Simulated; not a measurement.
In a layered crystal C₃₃ measures how stiffly the sheets hold together, C₄₄ how easily they slide, and C₁₁/C₃₃ how unlike sound travels along and across them.

WS2 serves as the reference. Hexagonal and trigonal crystals, c along the stacking.

Methods, by column: C₁₁, C₃₃, C₄₄: PBE with a dispersion term, elastic tensor; density: PBE, relaxed cell. The D3 dispersion term is added in values of the rows hexagonal BN, SnO2 (CdI2 type), WS2, CdI2, graphite, HfS2.

Model phases, started by placing the elements on a structure type or from a typed cell, with no claim that they are known: SnO2 (CdI2 type). Runs started from generated or typed cells of the structure named: hexagonal BN; graphite. Spin–orbit coupling is left out unless named.

Working rules: anisotropy = C₁₁/C₃₃; longitudinal speed in the plane = √(C₁₁/ρ); longitudinal speed along c = √(C₃₃/ρ); transverse speed along c = √(C₄₄/ρ).

```
crystal                   C₁₁ (GPa)  C₃₃ (GPa)  C₄₄ (GPa)  density (g/cm³)  C₁₁/C₃₃  in-plane speed (km/s)  cross-plane speed (km/s)  shear speed along c (km/s)
------------------------  ---------  ---------  ---------  ---------------  -------  ---------------------  ------------------------  --------------------------
hexagonal BN                    878       27.9       4.61             2.29       31                   19.6                       3.5                        1.42
SnO2 (CdI2 type)                284       31.4       6.92             6.08       15                    6.8                       2.3                        1.07
WS2 (P6₃/mmc), reference        253       65.3       21.4             7.87      3.9                    5.7                       2.9                        1.65
CdI2 (CdI2 type)               42.0       21.3       5.51             5.72      2.0                    2.7                       1.9                        0.98
graphite                       1040       30.4       3.46             2.24       34                   21.5                       3.7                        1.24
HfS2 (CdI2 type)                144       43.1       12.0             6.20      3.3                    4.8                       2.6                        1.39
```

Task: Check the column «C₁₁/C₃₃» against the rules: one row is wrong. Find and correct it.

Result: The row of SnO2 (CdI2 type) shows 15. From its own inputs, anisotropy: 284/31.4 = 9.0. The other rows agree with the rules.

With the correction: By anisotropy (highest first): graphite (34 ± 4.2) ≈ hexagonal BN (31 ± 3.8), SnO2 (CdI2 type) (9.0 ± 1.1), WS2 (3.9 ± 0.48) ≈ HfS2 (3.3 ± 0.41), CdI2 (2.0 ± 0.24). The ± follows from allowances picked for this note (C₁₁ 5 %, C₃₃ 5 %, 10 % for the model), carried to first order and added in quadrature; ≈ joins neighbours closer than their two ± added in quadrature. At the edge of that rule, so that a last digit could turn the call: WS2 and HfS2.

C₃₃ and C₄₄ depend strongly on the dispersion correction. Where several phases of a formula are at hand, those over 0.1 eV/atom above the lowest were not drawn (by r²SCAN where it compared them, else by the largest value; a layered or molecular lowest phase counts only with a dispersion term); other phases could lie lower still. Each row is the phase named, which need not be the stable one under ambient conditions. Rows were sampled with a lean to familiar crystals, related or not, whatever their agreement with measurement; tables with many equal figures were not kept. Limits of the draw: C₄₄ over 0.3 GPa; no unfamiliar magnets, and cubic perovskites only if shown or known to be stable. As a rule kept out of such tables: 4f compounds, open-shell compounds run without a Hubbard term, cells found unstable in the tests at hand, cells close to a higher symmetry, and runs set to a pressure or over 12 % in volume from the crystal's fullest run.
